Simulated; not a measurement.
## Sensitivity of the gradients in CdSe with Zn replacing Cd to the input

Cell: a supercell of CdSe (wurtzite type, P6_3mc) built from a COD entry (the entry's cell lengths or inner coordinates differ somewhat from later room-temperature determinations), with all atoms left at the host's positions.

```cif
data_structure
_symmetry_space_group_name_H-M 'P 1'
_symmetry_Int_Tables_number 1
_cell_length_a 8.6000
_cell_length_b 8.6000
_cell_length_c 14.0400
_cell_angle_alpha 90.000
_cell_angle_beta 90.000
_cell_angle_gamma 120.000
_cell_volume 899.28
loop_
_atom_site_label
_atom_site_type_symbol
_atom_site_fract_x
_atom_site_fract_y
_atom_site_fract_z
_atom_site_occupancy
Zn1 Zn 0.16667 0.33333 0.00000 1
Cd2 Cd 0.16667 0.33333 0.50000 1
Cd3 Cd 0.16667 0.83333 0.00000 1
Cd4 Cd 0.16667 0.83333 0.50000 1
Cd5 Cd 0.66667 0.33333 0.00000 1
Cd6 Cd 0.66667 0.33333 0.50000 1
Cd7 Cd 0.66667 0.83333 0.00000 1
Cd8 Cd 0.66667 0.83333 0.50000 1
Cd9 Cd 0.33333 0.16667 0.25000 1
Cd10 Cd 0.33333 0.16667 0.75000 1
Cd11 Cd 0.33333 0.66667 0.25000 1
Cd12 Cd 0.33333 0.66667 0.75000 1
Cd13 Cd 0.83333 0.16667 0.25000 1
Cd14 Cd 0.83333 0.16667 0.75000 1
Cd15 Cd 0.83333 0.66667 0.25000 1
Cd16 Cd 0.83333 0.66667 0.75000 1
Se17 Se 0.16667 0.33333 0.19250 1
Se18 Se 0.16667 0.33333 0.69250 1
Se19 Se 0.16667 0.83333 0.19250 1
Se20 Se 0.16667 0.83333 0.69250 1
Se21 Se 0.66667 0.33333 0.19250 1
Se22 Se 0.66667 0.33333 0.69250 1
Se23 Se 0.66667 0.83333 0.19250 1
Se24 Se 0.66667 0.83333 0.69250 1
Se25 Se 0.33333 0.16667 0.44250 1
Se26 Se 0.33333 0.16667 0.94250 1
Se27 Se 0.33333 0.66667 0.44250 1
Se28 Se 0.33333 0.66667 0.94250 1
Se29 Se 0.83333 0.16667 0.44250 1
Se30 Se 0.83333 0.16667 0.94250 1
Se31 Se 0.83333 0.66667 0.44250 1
Se32 Se 0.83333 0.66667 0.94250 1
```

Atom numbers follow the list; atoms alike are taken as one site, whose name carries the number of the first.

Reference run. The numbers come from a DFT calculation (PBE, plane waves and PAW, scalar-relativistic, 420 eV cutoff, Γ-centred 3×3×2 k-points, Fermi–Dirac smearing 0.01 eV).

**Question.** The input is changed as follows: `basis.ecutrho_ratio`: not typed → 1; `scf.max_iter`: not typed → 50. What happens to V_zz (10²¹ V/m²) and η?

**Answer.** 

```tsv
site	atom	V_zz reference	η reference	V_zz changed	η changed
Zn	1	1.31	0.00	1.55	0.00
Cd2	2	2.96	0.00	4.28	0.00
Cd3	3	2.98	0.01	4.44	0.04
Cd4	4	3.05	0.00	4.14	0.01
Cd10	10	3.06	0.01	4.34	0.02
Cd15	15	3.07	0.00	4.35	0.00
Cd16	16	3.00	0.00	4.29	0.00
Se17	17	0.87	0.00	1.19	0.00
Se19	19	-1.45	0.09	-1.65	0.11
Se20	20	-1.47	0.02	-1.69	0.08
Se26	26	3.46	0.64	3.70	0.59
Se31	31	-1.52	0.00	-1.60	0.00
```

The largest change of V_zz is on Cd3, from 2.98 to 4.44. In per cent, |V_zz| changes by +18 on Zn, +36 to +49 on Cd, +5 to +37 on Se (all sites that start above 0.5). On Se19 V_xx and V_yy change places (or their axes turn by over 50°), so the two values of η hide a larger change. The table leaves out 4 of the 16 sites, with |V_zz| up to 4.35; their tensors move by 1.28 at most along any direction. The statements above cover all sites. Its pressure is 12 GPa, against 2 GPa in the reference run. SCF iterations: 8 and 8. New warnings: cutoff below recommended. The changed input holds a density cutoff far too low, so its numbers aren't properties of the crystal.

On the reference run: The defect repeats with the cell of 32 atoms, so it feels its images: sites between two images don't show the values beside a lone defect, and zeros or small values of η there can come from the images' arrangement. Cd and Se carry a gradient in the pure host already, so the values there aren't the defect's effect alone. Without spin–orbit coupling (the program notes it for Cd) the gradients can shift by some per cent, and by up to a factor of two, as the program warns. With a gap of 0.7 eV on this mesh, small gradients can still move by 0.1 × 10²¹ V/m² or more as the k-mesh gets denser. The neighbours have not yet relaxed around the defect (largest force 1.0 eV/Å), so a real crystal will differ.

Timing: of two timed runs behind this (inputs of 32 atoms), the shorter took 2.5 min of wall time and the longer 2.6 min, on 4 threads of Arm Neoverse N1. Launch command: `dft run input.yaml --threads 4 --pin off --max-ram 8192MiB --backend cpu --events-out ev --progress --plain --runs-dir out`. The machines were shared, so the times are rough. The program was a development build.
